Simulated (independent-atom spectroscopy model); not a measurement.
**Angle-resolved photoemission from 0.59 nm MoSe₂ on SrTiO₃**

Model calculation of the angle-resolved photoelectron peak ratio of a uniform film on a substrate, with effective attenuation lengths from TPP-2M inelastic mean free paths (nominal band gaps) corrected for elastic scattering by the single-scattering albedo, Dirac-Hartree-Slater cross sections, magic-angle geometry in the dipole approximation. Angles are from the surface normal. Film MoSe₂ (6.72 g/cm³) on SrTiO₃ (5.12 g/cm³), photon energy 9251.7 eV, peaks Se 2s (film) and Ti 1s (substrate).

Attenuation lengths: 9.12 nm for the film peak in the film, 5.47 nm for the substrate peak in the film and 5.83 nm in the substrate.

The ratio is R = R∞·[1 − exp(−d/(L_f cos θ))]/exp(−d/(L_s cos θ)), with L_f and L_s the first two lengths and R∞ = 0.8725 the ratio of the bulk signals, which holds the third.

| emission angle (°) | film/substrate ratio |
| --- | --- |
| 0 | 0.0609 |
| 10 | 0.0619 |
| 20 | 0.0651 |
| 30 | 0.0711 |
| 40 | 0.0813 |
| 45 | 0.0888 |
| 50 | 0.0988 |
| 55 | 0.112 |
